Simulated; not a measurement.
Total density of states per atom from PBE in a plane-wave PAW code, in 0.25 eV bins, energy from the Fermi level:

```
E (eV) | states/eV/atom
    -7.85 | ####################### 3.04
    -7.60 | ############################## 4.02
    -7.35 | ############# 1.69
    -7.10 | ##### 0.70
    -6.85 | ####### 0.99
    -6.60 | ###### 0.87
    -6.35 | ##### 0.73
    -6.10 | ### 0.37
    -5.85 | #### 0.48
    -5.60 | #### 0.55
    -5.35 | ## 0.26
    -5.10 |  0.03
    -4.85 |  0.06
    -4.60 | # 0.14
    -4.35 | ## 0.27
    -4.10 | #### 0.51
    -3.85 | #### 0.55
    -3.60 | ## 0.29
    -3.35 | ## 0.24
    -3.10 | # 0.17
    -2.85 | ## 0.30
    -2.60 | ## 0.33
    -2.35 | ## 0.21
    -2.10 | ## 0.25
    -1.85 | ## 0.30
    -1.60 | ## 0.25
    -1.35 | ## 0.23
    -1.10 | ### 0.39
    -0.85 | #### 0.52
    -0.60 | ### 0.37
    -0.35 | ## 0.23
    -0.10 | ### 0.34
     0.15 | ### 0.42
     0.40 | ## 0.30
     0.65 | ## 0.22
     0.90 | ## 0.28
     1.15 | ### 0.44
     1.40 | #### 0.59
     1.65 | ###### 0.75
     1.90 | ### 0.40
     2.15 | ## 0.32
     2.40 | #### 0.49
     2.65 | #### 0.52
     2.90 | #### 0.49
     3.15 | ### 0.43
     3.40 | ## 0.23
     3.65 | ## 0.29
     3.90 | ### 0.39
     4.15 | ### 0.40
     4.40 | ##### 0.61
     4.65 | #### 0.60
```

Q: Which of these materials gives this?
A) NiO, nearly rock salt
B) ZnSi2O, R3m (Zn on 3a, O on 3a, Si on 3a, Si on 3a)
C) SiC4, Pn-3m (Si on 2a, C on 8e)
D) SiO2, rutile

A: B, ZnSi2O, R3m (Zn on 3a, O on 3a, Si on 3a, Si on 3a). Within 0.5 eV of the Fermi level: Si 3p 62 %, Si 3s 14 %, O 2p 10 %, outside the projected shells 7 %. Projections are on Löwdin-orthogonalised atomic valence shells; empty p or d shells of many metals are not among them.

The start of the workflow was typed in or built on a structure type; neither database checked (COD, Materials Project) lists it. Whether it is the stable phase at ambient conditions was not checked. The cell was relaxed with PBE under the symmetry of its start; its stability against distortions is not shown here. The volume moved by 21 % from the start of the relaxation.

Potentials: the earlier of the program's two PAW sets.
